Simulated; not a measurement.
A starting guess for CdO:

```yaml
crystal:
  lattice:
    - [2.87000, 0.00000, 0.00000]
    - [0.00000, 2.87000, 0.00000]
    - [0.00000, 0.00000, 2.87000]
  atoms:
    - { symbol: Cd, position: [0.00000, 0.00000, 0.00000] }
    - { symbol: O, position: [0.50000, 0.50000, 0.50000] }
```

Question: What pressure does PBE in a plane-wave PAW code find here?

Answer: 9.7 GPa.

Question: Cell and atoms are relaxed under the start's symmetry. What changes?

Answer: The volume grows by 6.6 % and the energy changes by -22 meV/atom; space group Pm-3m. Structure at the end of this first relaxation, on a coarse k-mesh:
```yaml
crystal:
  lattice:
    - [2.93193, 0.00000, 0.00000]
    - [0.00000, 2.93193, 0.00000]
    - [0.00000, 0.00000, 2.93193]
  atoms:
    - { symbol: Cd, position: [0.00000, 0.00000, 0.00000] }
    - { symbol: O, position: [0.50000, 0.50000, 0.50000] }
```

The start of the workflow was typed in or built on a structure type; neither database checked (COD, Materials Project) lists it. It is not the phase usual at ambient conditions (space group No. 225). The PBE relaxation kept the symmetry of its start; its stability against distortions is not shown here.

Potentials: the later of the program's two PAW sets.
